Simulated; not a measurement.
Band structure of ThS

```
CELL_PARAMETERS angstrom
0.00000 2.86133 2.86133
2.86133 0.00000 2.86133
2.86133 2.86133 0.00000
ATOMIC_POSITIONS crystal
Th 0.50000 0.50000 0.50000
S 0.00000 0.00000 0.00000
```

Atom numbers follow the list: Th1, S2.

The cell is the one relaxed in the Materials Project (mp-503), not relaxed further here; entries there can be hypothetical.

Spin–orbit coupling is left out, though it moves levels of the heavy atoms by tenths of an eV or more.

These are results of DFT, LDA, all-electron LAPW, scalar-relativistic, not measurements.

The runs use a Γ-centred 10×10×10 k mesh, Fermi–Dirac smearing of 0.05 eV, basis error target 0.25 meV/atom, no spin polarisation.

Points in fractions of the reciprocal vectors of this cell: Γ (0, 0, 0), X (0.5, 0, 0.5), U (0.625, 0.25, 0.625), K (0.375, 0.375, 0.75), L (0.5, 0.5, 0.5), W (0.5, 0.25, 0.75). The path joins them by straight lines in the order Γ–X–U–K–Γ–L–W–X; legs that retrace an earlier one aren't tabulated. Energies are in eV from the Fermi level.

Q: Metal or insulator at this level of theory?

A: No gap opens: metallic or semimetallic.

Q: Tabulate bands 19 to 25, counted from the lowest band of the run, along the path.

A: 
| k (1/Å) | point | band 19 | band 20 | band 21 | band 22 | band 23 | band 24 | band 25 |
| --- | --- | --- | --- | --- | --- | --- | --- | --- |
| 0.00 | Γ | -4.12 | -4.12 | -4.12 | -0.57 | -0.57 | -0.57 | 0.54 |
| 0.27 |  | -5.22 | -4.17 | -4.17 | -1.23 | -0.04 | -0.04 | 0.68 |
| 0.55 |  | -5.88 | -4.15 | -4.15 | -2.10 | 0.94 | 0.99 | 0.99 |
| 0.82 |  | -4.84 | -3.99 | -3.99 | -2.69 | 1.24 | 1.32 | 1.62 |
| 1.10 | X | -3.90 | -3.90 | -3.85 | -2.89 | 1.47 | 1.50 | 1.81 |
| 1.19 |  | -4.04 | -3.97 | -3.86 | -2.77 | 1.44 | 1.48 | 1.79 |
| 1.29 |  | -4.39 | -4.17 | -3.91 | -2.45 | 1.34 | 1.42 | 1.73 |
| 1.39 |  | -4.82 | -4.44 | -3.98 | -2.02 | 1.18 | 1.33 | 1.67 |
| 1.49 | U | -5.26 | -4.74 | -4.06 | -1.47 | 0.95 | 1.21 | 1.60 |
| 1.65 |  | -5.65 | -4.66 | -4.18 | -1.01 | 0.43 | 1.37 | 1.58 |
| 1.82 |  | -5.86 | -4.48 | -4.35 | -0.35 | -0.27 | 1.51 | 1.54 |
| 1.99 |  | -5.65 | -4.66 | -4.18 | -1.01 | 0.43 | 1.37 | 1.58 |
| 2.16 | K | -5.26 | -4.74 | -4.06 | -1.47 | 0.95 | 1.21 | 1.60 |
| 2.45 |  | -6.29 | -5.42 | -4.30 | 0.03 | 0.40 | 0.68 | 1.33 |
| 2.74 |  | -6.19 | -5.40 | -4.34 | -0.72 | 0.08 | 0.94 | 1.05 |
| 3.03 |  | -5.04 | -4.70 | -4.20 | -0.87 | -0.40 | 0.01 | 0.72 |
| 3.32 | Γ | -4.12 | -4.12 | -4.12 | -0.57 | -0.57 | -0.57 | 0.54 |
| 3.56 |  | -4.70 | -4.43 | -4.43 | -0.75 | -0.35 | -0.35 | 1.00 |
| 3.80 |  | -5.77 | -5.02 | -5.02 | -0.67 | 0.20 | 0.20 | 1.57 |
| 4.04 |  | -6.64 | -5.48 | -5.48 | -0.08 | 0.79 | 0.79 | 1.83 |
| 4.27 | L | -6.98 | -5.65 | -5.65 | 0.43 | 1.03 | 1.03 | 1.90 |
| 4.47 |  | -6.73 | -5.54 | -5.41 | 0.30 | 0.76 | 1.05 | 1.74 |
| 4.66 |  | -6.22 | -5.13 | -4.86 | -0.06 | 0.20 | 1.25 | 1.56 |
| 4.86 |  | -5.86 | -4.48 | -4.35 | -0.35 | -0.27 | 1.51 | 1.54 |
| 5.05 | W | -5.74 | -4.14 | -4.14 | -0.44 | -0.44 | 1.64 | 1.64 |
| 5.19 |  | -5.50 | -4.17 | -4.06 | -1.29 | 0.37 | 1.58 | 1.71 |
| 5.32 |  | -4.89 | -4.12 | -3.96 | -2.05 | 1.00 | 1.53 | 1.74 |
| 5.46 |  | -4.21 | -3.99 | -3.88 | -2.64 | 1.37 | 1.50 | 1.77 |
| 5.60 | X | -3.90 | -3.90 | -3.85 | -2.89 | 1.47 | 1.50 | 1.81 |

Time and hardware: the run behind this (2 atoms in its input) took 19 s (wall time) on one thread (processor not recorded). The program was a development build.
